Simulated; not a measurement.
A run. Input:

Input:
```yaml
crystal:
  lattice:
    - [4.0351261934, 0.0, 0.0]
    - [0.0, 4.0351261934, 0.0]
    - [0.0, 0.0, 8.9606177689]
  atoms:
    - { symbol: Ba, position: [0.0, 0.5, 0.8197163295] }
    - { symbol: Ba, position: [0.5, 0.0, 0.1802836705] }
    - { symbol: Cu, position: [0.5, 0.5, 0.5] }
    - { symbol: Cu, position: [0.0, 0.0, 0.5] }
    - { symbol: S, position: [0.0, 0.5, 0.3561080881] }
    - { symbol: S, position: [0.5, 0.0, 0.6438919119] }
    - { symbol: F, position: [0.5, 0.5, 0.0] }
    - { symbol: F, position: [0.0, 0.0, 0.0] }
kpoints:
  mp_grid: { grid: [7, 7, 3] }
basis: { xc_grid: 2 }
hamiltonian:
  xc: pbesol
  pseudopotentials: { paw: { folder: ./paw }, kind: paw }
scf:
  occupations: { method: gaussian, width: 0.01 }
relax:
  f_tol: 0.002
  max_steps: 60
  cell: { stress_tol: 0.015 }
output: { eigenvalues: true }
```

Output (shortened):

```
Pseudopotential: Ba, paw, valence charge 10
Pseudopotential: Cu, paw, valence charge 19
Pseudopotential: S, paw, valence charge 6
Pseudopotential: F, paw, valence charge 7
Functional definition: PBEsol
Crystal: 8 atoms, lattice volume = 145.899 Å³
Basis set: ecut = 420 eV, 2885 PW (Γ), exchange–correlation on 54×54×120 points (8 copies of the dense FFT grid, shifted against one another)
Bands: 51, of which v1, the nominal top of the filled ones, is band 42 counted from 1 (41 counted from 0)
Symmetry: 16 space group operations
Space group: P4/nmm (ITA 129), of the structure as read, at distance tolerance 5.3e-5 Å
k-points: 20 of 147
SCF iter   1: F=—  HF=-28337.876140 eV  |F-HF|=—  |Δ(HF+E_count)|=         —  Δρ=5.17e-1  dr2=1.09e3  ethr=3.10e-3  ⟨swp⟩=10.4  Hψ=5298  notcnv=0
preconditioner: auto → Resta (q_TF=auto, 2.488 Å⁻¹)
SCF iter   2: F=—  HF=-28286.109987 eV  |F-HF|=—  |Δ(HF+E_count)|=    5.18e1  Δρ=9.96e-2  dr2=1.04e1  ethr=3.10e-3  ⟨swp⟩=6.4  Hψ=3972  notcnv=0  defer=66
SCF iter   3: F=—  HF=-28285.141122 eV  |F-HF|=—  |Δ(HF+E_count)|=   9.69e-1  Δρ=2.84e-2  dr2=1.33e0  ethr=3.10e-3  ⟨swp⟩=2.8  Hψ=2180  notcnv=0  defer=65
SCF iter   4: F=—  HF=-28285.013531 eV  |F-HF|=—  |Δ(HF+E_count)|=   1.28e-1  Δρ=2.04e-2  dr2=6.39e-1  ethr=1.58e-3  ⟨swp⟩=3.5  Hψ=1812  notcnv=0  defer=64
SCF iter   5: F=—  HF=-28284.944288 eV  |F-HF|=—  |Δ(HF+E_count)|=   6.92e-2  Δρ=3.79e-3  dr2=3.65e-2  ethr=7.61e-4  ⟨swp⟩=4.1  Hψ=1513  notcnv=0  defer=66
SCF iter   6: F=—  HF=-28284.947551 eV  |F-HF|=—  |Δ(HF+E_count)|=   3.26e-3  Δρ=1.58e-3  dr2=5.89e-3  ethr=4.34e-5  ⟨swp⟩=4.5  Hψ=1891  notcnv=0  defer=67
SCF iter   7: F=—  HF=-28284.948097 eV  |F-HF|=—  |Δ(HF+E_count)|=   5.46e-4  Δρ=1.27e-3  dr2=2.30e-3  ethr=7.01e-6  ⟨swp⟩=4.2  Hψ=1670  notcnv=0  defer=66
SCF iter   8: F=—  HF=-28284.948101 eV  |F-HF|=—  |Δ(HF+E_count)|=   4.00e-6  Δρ=3.01e-4  dr2=4.87e-4  ethr=2.74e-6  ⟨swp⟩=2.3  Hψ=1708  notcnv=0  defer=66
SCF iter  13: F=-28284.948020 eV  HF=-28284.948020 eV  |F-HF|=3.64e-8  |Δ(HF+E_count)|=   1.76e-8  Δρ=4.95e-6  dr2=2.46e-8  ethr=1.19e-10  ⟨swp⟩=15.6  Hψ=5690  notcnv=0
SCF 1 converged in 13 iterations: F = -28284.948020 eV  dr2 = 2.46e-8
relax step   1: F+E_penalty+E_count = -28284.94802002 eV  Δ(F+E_penalty+E_count) = +0.000e0 eV  max|allowed force component| = 2.494e-3 eV/Å  Δτ_max = 0.0000 Å  P = -0.004 GPa  Ω = 145.899 Å³  (13 SCF iters, dr2 threshold 1.00e-7 eV, accepted)
Crystal: 8 atoms, lattice volume = 145.953 Å³
iter 1 solved again at ethr=2.43e-8 eV; its pass at ethr=3.10e-3 eV (dr2=2.04e-5 eV) is discarded
SCF iter   1: F=—  HF=-28284.947960 eV  |F-HF|=—  |Δ(HF+E_count)|=         —  Δρ=8.38e-5  dr2=2.13e-5  ethr=2.43e-8  ⟨swp⟩=2.5  Hψ=4474  notcnv=0
preconditioner: auto → Resta (q_TF=auto, 2.488 Å⁻¹)
SCF iter   2: F=—  HF=-28284.947966 eV  |F-HF|=—  |Δ(HF+E_count)|=   5.72e-6  Δρ=4.96e-5  dr2=6.59e-6  ethr=2.43e-8  ⟨swp⟩=2.0  Hψ=1393  notcnv=0
SCF iter   3: F=—  HF=-28284.947962 eV  |F-HF|=—  |Δ(HF+E_count)|=   3.65e-6  Δρ=6.39e-5  dr2=4.71e-6  ethr=7.84e-9  ⟨swp⟩=2.0  Hψ=1759  notcnv=0
SCF iter   4: F=—  HF=-28284.947961 eV  |F-HF|=—  |Δ(HF+E_count)|=   1.14e-6  Δρ=1.72e-5  dr2=6.05e-7  ethr=5.61e-9  ⟨swp⟩=2.0  Hψ=1327  notcnv=0
SCF iter   5: F=—  HF=-28284.947961 eV  |F-HF|=—  |Δ(HF+E_count)|=   1.44e-7  Δρ=6.46e-6  dr2=7.67e-8  ethr=7.21e-10  ⟨swp⟩=2.0  Hψ=1569  notcnv=0
SCF iter   6: F=—  HF=-28284.947961 eV  |F-HF|=—  |Δ(HF+E_count)|=   1.58e-8  Δρ=1.13e-6  dr2=2.53e-9  ethr=9.13e-11  ⟨swp⟩=2.0  Hψ=1479  notcnv=0
SCF iter   7: F=—  HF=-28284.947961 eV  |F-HF|=—  |Δ(HF+E_count)|=   1.13e-9  Δρ=8.53e-7  dr2=8.33e-10  ethr=3.01e-12  ⟨swp⟩=2.0  Hψ=1572  notcnv=0
SCF iter   8: F=-28284.947961 eV  HF=-28284.947961 eV  |F-HF|=1.09e-11  |Δ(HF+E_count)|=  1.31e-10  Δρ=2.04e-7  dr2=3.89e-11  ethr=1.00e-12  ⟨swp⟩=5.0  Hψ=3505  notcnv=0
SCF 2 converged in 8 iterations: F = -28284.947961 eV  dr2 = 3.89e-11
relax step   2: F+E_penalty+E_count = -28284.94796117 eV  Δ(F+E_penalty+E_count) = +5.885e-5 eV  max|allowed force component| = 8.594e-3 eV/Å  Δτ_max = 0.0008 Å  P = -0.019 GPa  Ω = 145.953 Å³  energy of the carried Pulay correction = -4.932e-5 eV  (8 SCF …
Crystal: 8 atoms, lattice volume = 145.903 Å³
iter 1 solved again at ethr=1.98e-8 eV; its pass at ethr=3.10e-3 eV (dr2=1.66e-5 eV) is discarded
SCF iter   1: F=—  HF=-28284.948013 eV  |F-HF|=—  |Δ(HF+E_count)|=         —  Δρ=7.50e-5  dr2=1.74e-5  ethr=1.98e-8  ⟨swp⟩=2.4  Hψ=4332  notcnv=0
preconditioner: auto → Resta (q_TF=auto, 2.488 Å⁻¹)
SCF iter   2: F=—  HF=-28284.948020 eV  |F-HF|=—  |Δ(HF+E_count)|=   6.79e-6  Δρ=4.10e-5  dr2=5.19e-6  ethr=1.98e-8  ⟨swp⟩=2.4  Hψ=1531  notcnv=0
SCF iter   3: F=—  HF=-28284.948018 eV  |F-HF|=—  |Δ(HF+E_count)|=   1.77e-6  Δρ=5.69e-5  dr2=3.68e-6  ethr=6.18e-9  ⟨swp⟩=2.0  Hψ=1671  notcnv=0
SCF iter   4: F=—  HF=-28284.948017 eV  |F-HF|=—  |Δ(HF+E_count)|=   8.67e-7  Δρ=1.65e-5  dr2=5.29e-7  ethr=4.38e-9  ⟨swp⟩=2.1  Hψ=1359  notcnv=0
SCF iter   5: F=—  HF=-28284.948017 eV  |F-HF|=—  |Δ(HF+E_count)|=   1.24e-7  Δρ=5.93e-6  dr2=6.89e-8  ethr=6.29e-10  ⟨swp⟩=2.0  Hψ=1551  notcnv=0
SCF iter   6: F=—  HF=-28284.948017 eV  |F-HF|=—  |Δ(HF+E_count)|=   1.57e-8  Δρ=1.04e-6  dr2=1.99e-9  ethr=8.20e-11  ⟨swp⟩=2.0  Hψ=1504  notcnv=0
SCF iter   7: F=—  HF=-28284.948017 eV  |F-HF|=—  |Δ(HF+E_count)|=   1.05e-9  Δρ=8.59e-7  dr2=8.42e-10  ethr=2.37e-12  ⟨swp⟩=2.0  Hψ=1548  notcnv=0
SCF iter   8: F=—  HF=-28284.948017 eV  |F-HF|=—  |Δ(HF+E_count)|=  1.20e-10  Δρ=1.66e-7  dr2=2.92e-11  ethr=1.00e-12  ⟨swp⟩=2.0  Hψ=1478  notcnv=0
SCF iter  10: F=-28284.948017 eV  HF=-28284.948017 eV  |F-HF|=1.09e-11  |Δ(HF+E_count)|=  3.64e-12  Δρ=3.75e-8  dr2=1.32e-12  ethr=1.00e-12  ⟨swp⟩=5.9  Hψ=4025  notcnv=0
SCF 3 converged in 10 iterations: F = -28284.948017 eV  dr2 = 1.32e-12
relax step   3: F+E_penalty+E_count = -28284.94801736 eV  Δ(F+E_penalty+E_count) = +2.661e-6 eV  max|allowed force component| = 7.555e-4 eV/Å  Δτ_max = 0.0002 Å  P = -0.003 GPa  Ω = 145.903 Å³  energy of the carried Pulay correction = -4.109e-6 eV  (10 SCF iters, accepted)
Crystal: 8 atoms, lattice volume = 145.903 Å³
iter 1 solved again at ethr=7.68e-6 eV; its pass at ethr=3.10e-3 eV (dr2=6.45e-3 eV) is discarded
SCF iter   1: F=—  HF=-28284.947971 eV  |F-HF|=—  |Δ(HF+E_count)|=         —  Δρ=1.39e-5  dr2=2.54e-7  ethr=7.68e-6  ⟨swp⟩=3.5  Hψ=6817  notcnv=0
preconditioner: auto → Resta (q_TF=auto, 2.488 Å⁻¹)
SCF iter   2: F=—  HF=-28284.947998 eV  |F-HF|=—  |Δ(HF+E_count)|=   2.72e-5  Δρ=1.90e-5  dr2=3.20e-7  ethr=3.02e-10  ⟨swp⟩=4.0  Hψ=2745  notcnv=0
SCF iter   3: F=—  HF=-28284.947998 eV  |F-HF|=—  |Δ(HF+E_count)|=   6.40e-8  Δρ=4.34e-6  dr2=3.60e-8  ethr=3.02e-10  ⟨swp⟩=2.0  Hψ=1298  notcnv=0
SCF iter   4: F=—  HF=-28284.947998 eV  |F-HF|=—  |Δ(HF+E_count)|=   3.65e-9  Δρ=4.56e-6  dr2=2.64e-8  ethr=4.28e-11  ⟨swp⟩=1.2  Hψ=1046  notcnv=0
SCF iter   5: F=—  HF=-28284.947998 eV  |F-HF|=—  |Δ(HF+E_count)|=   6.87e-9  Δρ=5.96e-7  dr2=4.13e-10  ethr=3.14e-11  ⟨swp⟩=2.2  Hψ=1468  notcnv=0
SCF iter   6: F=—  HF=-28284.947998 eV  |F-HF|=—  |Δ(HF+E_count)|=  7.28e-11  Δρ=1.79e-7  dr2=3.15e-11  ethr=1.00e-12  ⟨swp⟩=2.0  Hψ=1379  notcnv=0
SCF iter   7: F=—  HF=-28284.947998 eV  |F-HF|=—  |Δ(HF+E_count)|=  1.02e-10  Δρ=5.65e-7  dr2=4.19e-10  ethr=1.00e-12  ⟨swp⟩=7.0  Hψ=5061  notcnv=0  recentre
SCF iter   8: F=—  HF=-28284.947998 eV  |F-HF|=—  |Δ(HF+E_count)|=  8.00e-11  Δρ=3.06e-7  dr2=1.25e-10  ethr=1.00e-12  ⟨swp⟩=1.0  Hψ=1020  notcnv=0
SCF iter  11: F=-28284.947998 eV  HF=-28284.947998 eV  |F-HF|=7.28e-12  |Δ(HF+E_count)|=  3.64e-12  Δρ=1.11e-8  dr2=1.35e-13  ethr=1.00e-12  ⟨swp⟩=6.0  Hψ=4130  notcnv=0
SCF 4 converged in 11 iterations: F = -28284.947998 eV  dr2 = 1.35e-13
relax step   4: F+E_penalty+E_count = -28284.94799795 eV  Δ(F+E_penalty+E_count) = +1.941e-5 eV  max|allowed force component| = 7.575e-4 eV/Å  Δτ_max = 0.0000 Å  P = -0.003 GPa  Ω = 145.903 Å³  stress off target by 5.31e-3 GPa  SCF on the basis re-selected at …
basis re-selected at this cell: Δ(F+E_penalty+E_count) = +1.941e-5 eV, ΔP = +0.000 GPa vs the last step
the relaxation is at rest under the 16 symmetry operations that the run kept from its start: a minimum is not shown …
SCF converged after 11 iterations
Free energy (F): -28284.947998 eV
Harris-Foulkes:  -28284.947998 eV  (|F-HF|=7.28e-12)
Internal energy: -28284.947998 eV  (E = F + TS)
E sigma→0 (E₀):  -28284.947998 eV
Fermi energy:    10.901060 eV
--- Per-component energies (eV) ---
  E_band       = -971.195315
  E_kinetic    = 1452.523466
  E_local      = -16185.874432  (includes V_loc(G=0)·N_el)
  E_nonlocal   = 2230.654721
  E_hartree    = 7037.211832
  E_xc         = -860.808166
  E_vxc        = -798.918458  (∫ρ·V_xc dr)
  E_paw        = -15366.758266  (= ΣΔE_a)
  E_vpaw       = -1744.007118  (= ΣTr[D̂ρ^β])
  E_aug_tail   = 0.002803  (compensation charges beyond the density's cutoff)
  E_ewald      = -6592.824021
  E_core_change = 0.924064  (= ΣΔE_core)
  E_smearing   =  0.000000  (= −TS)
  E_closure    = 0.000000  (closes the sum)
  Σ components = -28284.947998   (vs F -28284.947998, Δ=0.00e0)
  [band-id]    e_kinetic+e_local+e_nonlocal+2·e_hartree+e_vxc+e_vpaw+e_augmentation_tail = -971.195354   (vs E_band -971.195315, Δ=-3.93e-5)
--- Forces (eV/Å), atoms counted from 1 ---
  atom   1  Ba     0.00000000     0.00000000    -0.00075754
  atom   2  Ba     0.00000000     0.00000000     0.00075754
  atom   3  Cu     0.00000000     0.00000000     0.00000000
  atom   4  Cu     0.00000000     0.00000000     0.00000000
  atom   5  S      0.00000000     0.00000000     0.00059119
  atom   6  S      0.00000000     0.00000000    -0.00059119
  atom   7  F      0.00000000     0.00000000     0.00000000
  atom   8  F      0.00000000     0.00000000     0.00000000
  max |Σ_I F_I| component: 1.08e-19 eV/Å
--- Stress (GPa, compression-positive) ---
       -0.002453       0.000000       0.000000
        0.000000      -0.002453       0.000000
        0.000000       0.000000      -0.005314
  P = ⅓ Tr σ = -0.0034 GPa (-0.034 kbar)
--- Band table (eV; the first three rows and the last of 20) ---
  k-point 0: bands = ["-101.3932", "-101.3913", "-58.9769", "-58.9744", "-58.9348", "-58.9348", "-58.9206", "-58.9206", "-17.1029", "-16.8365", "-13.3771", "-13.2253", "-3.7656", "-3.0558", "-2.1335", "-2.1335", "-1.8757", "-1.8757", "-1.6406", "-1.4120", …
  k-point 1: bands = ["-101.3932", "-101.3913", "-58.9769", "-58.9744", "-58.9348", "-58.9348", "-58.9206", "-58.9206", "-17.1024", "-16.8371", "-13.3768", "-13.2253", "-3.7976", "-2.9994", "-2.1330", "-2.1330", "-1.8763", "-1.8763", "-1.6648", "-1.4143", …
  k-point 2: bands = ["-101.3931", "-101.3914", "-58.9768", "-58.9745", "-58.9341", "-58.9341", "-58.9213", "-58.9213", "-17.0709", "-16.8286", "-13.3870", "-13.2539", "-3.7323", "-3.1203", "-2.1408", "-2.1031", "-1.9198", "-1.8691", "-1.6537", "-1.4928", …
  k-point 19: bands = ["-101.3923", "-101.3922", "-58.9757", "-58.9756", "-58.9361", "-58.9354", "-58.9201", "-58.9194", "-16.7678", "-16.7532", "-13.5035", "-13.4981", "-2.9371", "-2.7538", "-2.5977", "-2.3704", "-2.2901", "-2.2346", "-2.1528", "-1.9723", …
--- Relaxed structure (3 steps of the walk, 2 accepted, 1 SCFs on fresh bases) ---
  F+E_penalty+E_count = -28284.94799795 eV   max|allowed force component| = 7.575e-4 eV/Å   (the final SCF, on the basis selected at the relaxed cell)
  cell:  # Å, volume = 145.9034 Å³
    - [4.034968918947058, 0.0, 0.0]
    - [0.0, 4.034968918947058, 0.0]
    - [0.0, 0.0, 8.961591841547492]
  atoms:
    - { symbol: Ba, position: [0.0, 0.5, 0.8197297122640543] }
    - { symbol: Ba, position: [0.5, 0.0, 0.18027028773594575] }
    - { symbol: Cu, position: [0.5, 0.5, 0.5] }
    - { symbol: Cu, position: [0.0, 0.0, 0.5] }
    - { symbol: S, position: [0.0, 0.5, 0.35613261717590244] }
    - { symbol: S, position: [0.5, 0.0, 0.6438673828240977] }
    - { symbol: F, position: [0.5, 0.5, 0.0] }
    - { symbol: F, position: [0.0, 0.0, 0.0] }
```

Cost: very roughly 60 core-seconds on shared cores.

The first step of the workflow began from a Materials Project structure, measured or hypothetical; the Crystallography Open Database copy checked does not list it. Its standing as an ambient phase is unchecked. Symmetry was held in the PBEsol relaxation; whether a distortion lowers the energy is not shown. No spin polarisation was allowed. No Hubbard U is applied. Spin–orbit coupling is left out wherever it is not named.

Potentials: the earlier of the program's two PAW sets. The files were generated under PBE; for other functionals the program regenerates the frozen cores, and for LDA and PBEsol the local potential too.

The program is a plane-wave DFT code.
